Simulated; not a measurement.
Relaxed-ion elastic tensor of IrW (L1₀ or tetragonal B2, P4/mmm) in GPa (Voigt order), PBEsol (plane waves, PAW); density 21.22 g/cm³, 14.72 Å³ per atom.

```json
[
 {"": "1", "1": "746", "2": "105", "3": "239", "4": "0.0", "5": "0.0", "6": "0.0"},
 {"": "2", "1": "105", "2": "746", "3": "239", "4": "0.0", "5": "0.0", "6": "0.0"},
 {"": "3", "1": "239", "2": "239", "3": "626", "4": "0.0", "5": "0.0", "6": "0.0"},
 {"": "4", "1": "0.0", "2": "0.0", "3": "0.0", "4": "253", "5": "0.0", "6": "0.0"},
 {"": "5", "1": "0.0", "2": "0.0", "3": "0.0", "4": "0.0", "5": "253", "6": "0.0"},
 {"": "6", "1": "0.0", "2": "0.0", "3": "0.0", "4": "0.0", "5": "0.0", "6": "108"}
]
```

**Question.** Is the crystal mechanically stable?

**Answer.** Yes: the smallest eigenvalue of C is 108 GPa.

**Question.** Work out the Voigt, Reuss and Hill averages.

**Answer.** K_V = 365, K_R = 365, K_H = 365; G_V = 225, G_R = 196, G_H = 210 GPa.

**Question.** Give Young's modulus, Poisson's ratio, Pugh's ratio and the universal anisotropy index.

**Answer.** E = 9KG/(3K + G) = 530 GPa; ν = 0.26; K/G = 1.73 (near the Pugh limit of 1.75, no verdict); A_U = 5G_V/G_R + K_V/K_R − 6 = 0.75.

**Question.** Estimate the sound speeds and the Debye temperature.

**Answer.** v_l = √((K + 4G/3)/ρ) = 5520 m/s, v_t = √(G/ρ) = 3150 m/s, mean 3500 m/s; Θ = (h/k)(3n/4πV)^(1/3) v_m = 425 K.

**Question.** How much does each axis shrink under pressure?

**Answer.** Linear compressibilities β_i = Σ_j S_ij (j = 1 to 3): x 0.92, y 0.92, z 0.89 per TPa.

The start of the workflow was typed in or built on a structure type; neither database checked (COD, Materials Project) lists it. COD files the formula under space group No. 51, so this cell is another polymorph or a model. Its standing as an ambient phase is unchecked. The cell was relaxed with PBEsol under the symmetry of its start; of distortions, only those at the zone centre were tested. No spin polarisation was allowed. As this level gives no gap, shear constants depend on the k-mesh and smearing (Fermi–Dirac, 0.1 eV here). Scalar-relativistic: spin–orbit coupling is off unless named, which matters more the heavier the elements.

Potentials: the earlier of the program's two PAW sets. The files were generated under PBE; for other functionals the program regenerates the frozen cores, and for LDA and PBEsol the local potential too.
